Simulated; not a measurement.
**CsLiAcO$_{3}$: relax at fixed volume, revPBE + D3(BJ) (computed with an electronic-structure code, plane waves, PAW)**

```
Ac Cs Li O
1.0
     3.24141    1.87143    3.19380
    -3.24141    1.87143    3.19380
     0.00000   -3.74285    3.19380
Ac Cs Li O
1 1 1 3
Direct
  0.53712 0.53712 0.53712
  0.94060 0.94060 0.94060
  0.25427 0.25427 0.25427
  0.49500 0.02849 0.49500
  0.49500 0.49500 0.02849
  0.02849 0.49500 0.49500
```

Run with:

```bash
dft run input.yaml --threads 8 --pin off --max-ram 12288MiB --backend cpu --events-out ev --progress --plain --runs-dir out
```

Input file:

```yaml
crystal:
  lattice:
    - [3.2414065142, 1.8714269235, 3.1937996728]
    - [-3.2414065142, 1.8714269235, 3.1937996728]
    - [0.0, -3.7428538471, 3.1937996728]
  atoms:
    - { symbol: Ac, position: [0.5371240107, 0.5371240107, 0.5371240107] }
    - { symbol: Cs, position: [0.9406047792, 0.9406047792, 0.9406047792] }
    - { symbol: Li, position: [0.2542746324, 0.2542746324, 0.2542746324] }
    - { symbol: O, position: [0.4949957813, 0.0284903546, 0.4949957813] }
    - { symbol: O, position: [0.4949957813, 0.4949957813, 0.0284903546] }
    - { symbol: O, position: [0.0284903546, 0.4949957813, 0.4949957813] }
basis:
  ecutwfc: 600
  ecutrho_ratio: 5
kpoints:
  mp_grid: { grid: [6, 6, 6] }
hamiltonian:
  xc: revpbe
  dispersion: d3bj
scf:
  occupations: { method: gaussian, width: 0.05 }
output:
  forces: true
  stress: true
  eigenvalues: true
relax:
  f_tol: 0.02
  max_steps: 40
  cell: { stress_tol: 0.2, fix: [volume] }
```

Output (shortened):

```
Engine: dft, aarch64-unknown-linux-gnu
Crystal: 6 atoms, lattice volume = 116.243 Å³
Basis set: ecut = 600 eV, 3895 PW (Γ), exchange–correlation on 90×90×90 points (8 copies of the dense FFT grid, shifted against one another)
Bands: 32, of which v1, the nominal top of the filled ones, is band 26 counted from 1 (25 counted from 0)
Symmetry: 6 space group operations
Space group: R3m (ITA 160), of the structure as read, at distance tolerance 4.9e-5 Å
k-points: 32 of 216 (time reversal used)
Initial wavefunctions: pseudopotential atomic-orbital guess
Functional: x = revpbe(κ = 1.245, μ = 0.2195149727645171), c = pbe(β = 0.06672455060314922)
SCF iter   1: F=—  HF=-23646.702686 eV  |F-HF|=—  |Δ(HF+E_count)|=         —  Δρ=8.99e-2  dr2=1.11e1  ethr=3.10e-3  ⟨swp⟩=14.2  Hψ=6918  notcnv=0
[…]
Entropy (-TS):   -0.001587 eV (-0.264 meV/atom)
Fermi energy:    6.994832 eV
--- Forces (eV/Å), atoms counted from 1 ---
  atom   1  Ac     0.00000000     0.00000000    -0.00378723
  atom   2  Cs     0.00000000     0.00000000    -0.00765666
  atom   3  Li     0.00000000     0.00000000    -0.00549639
  atom   4  O     -0.00048905     0.00028235     0.00564901
  atom   5  O      0.00000000    -0.00056470     0.00564901
  atom   6  O      0.00048905     0.00028235     0.00564901
--- Stress (GPa, compression-positive) ---
       -3.098033       0.000000       0.000000
        0.000000      -3.098033      -0.000000
        0.000000      -0.000000      -3.090729
  P = ⅓ Tr σ = -3.0956 GPa (-30.956 kbar)
--- Relaxed structure (3 steps of the walk, 3 accepted, 1 SCFs on fresh bases) ---
  F+E_penalty+E_count = -23644.07730072 eV   max|allowed force component| = 7.658e-3 eV/Å   (the final SCF, on the basis selected at the relaxed cell)
  cell:  # Å, volume = 116.2426 Å³
    - [3.2445406247317985, 1.873236403068946, 3.187632459751232]
    - [-3.2445406247317985, 1.873236403068946, 3.187632459751232]
    - [0.0, -3.746472806187795, 3.1876324597219057]
  atoms:
    - { symbol: Ac, position: [0.5377435720479864, 0.5377435720479864, 0.5377435720479865] }
    - { symbol: Cs, position: [0.9415944933304611, 0.9415944933304611, 0.9415944933304612] }
    - { symbol: Li, position: [0.2529478738880774, 0.2529478738880774, 0.25294787388807743] }
    - { symbol: O, position: [0.49487563242412974, 0.028448135385214512, 0.49487563242412985] }
    - { symbol: O, position: [0.4948756324241298, 0.4948756324241298, 0.02844813538521468] }
    - { symbol: O, position: [0.028448135385214512, 0.49487563242412974, 0.49487563242412985] }
```

In short: gap on the mesh zero (metallic on this mesh); pressure -3.1 GPa; dispersion energy -3.494 eV a cell; final cell a = 4.919 Å, b = 4.919 Å, c = 4.919 Å, α = 82.54°, β = 82.54°, γ = 82.54°; this cell is the start of a search for zero pressure at this level, not its equilibrium.

Time: 10 s on 8 threads of Arm Neoverse V2, on a shared host, peak memory 0.93 GiB.

Caveats: pairwise dispersion coefficients are little tested past Rn; spin–orbit coupling is left out; the search started from a cell relaxed in this study with PBE, without a dispersion term; the structure was taken from the Materials Project database, whose cells are computed, and wasn't matched to a measured crystal.
